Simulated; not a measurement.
Calculated 209Bi nuclear quadrupole resonance for Bi2Se3 under strain

Cell: a structure deposited in the COD, relaxed with PBE at fixed cell and then changed (z stretched by 1 %, ions relaxed).

```
Bi Se
1.0
     1.96496    1.13447    9.23409
    -1.96496    1.13447    9.23409
     0.00000   -2.26894    9.23409
Bi Se
2 3
Direct
  0.59746 0.59746 0.59746
  0.40254 0.40254 0.40254
  0.79503 0.79503 0.79503
  0.20497 0.20497 0.20497
  0.00000 0.00000 0.00000
```

Sites (sets of like atoms) are named by element and the number of their first atom in this list.

Level of theory: DFT, PBE, plane waves and PAW, scalar-relativistic, 420 eV cutoff, Γ-centred 14×14×14 k-points, Fermi–Dirac smearing 0.05 eV.

209Bi: I = 9/2, Q = -516.0 mb (year-2017 value). Static lattice, zero field.

(1) The simulated lines lie at 1.40, 2.80, 4.21, 5.61 MHz. What are |C_Q|, η and |V_zz| at Bi?

## Answers

(1) For I = 9/2 and η = 0 the lines are |C_Q|/24 times 1, 2, 3 and 4; η shifts the lowest up most. Here |C_Q| = 33.7 MHz, η = 0.00 and |V_zz| = 2.70 × 10²¹ V/m². The calculation gives V_zz positive; the lines don't show the sign. The site has 6 Se at 2.80–2.97 Å.

An axis of threefold or higher order runs through Bi, so V_zz lies along it and η is zero.

With no gap above 0.1 eV, as in a metal, the gradients can converge slowly in k. Spin–orbit coupling is left out, which by the program's warning shifts gradients at and beside heavy atoms such as Bi by some per cent, and by up to a factor of two. Newer work puts Q(²⁰⁹Bi) near −420 mb, which would lower these couplings by about a fifth. Semilocal functionals make gaps too small and can close them, so the real compound need not be a metal. At this changed cell the PBE pressure is 11 GPa.

The relaxation (5 steps) took 3.2 min of wall time (3.2 min of CPU time) and 1.5 GiB at its peak, on 1 thread of Intel Xeon 6975P-C (Granite Rapids) (x86_64; 16 cores open to the job, memory cap 3.0 GiB, no GPU), a shared host with a load of 0.4 a core.
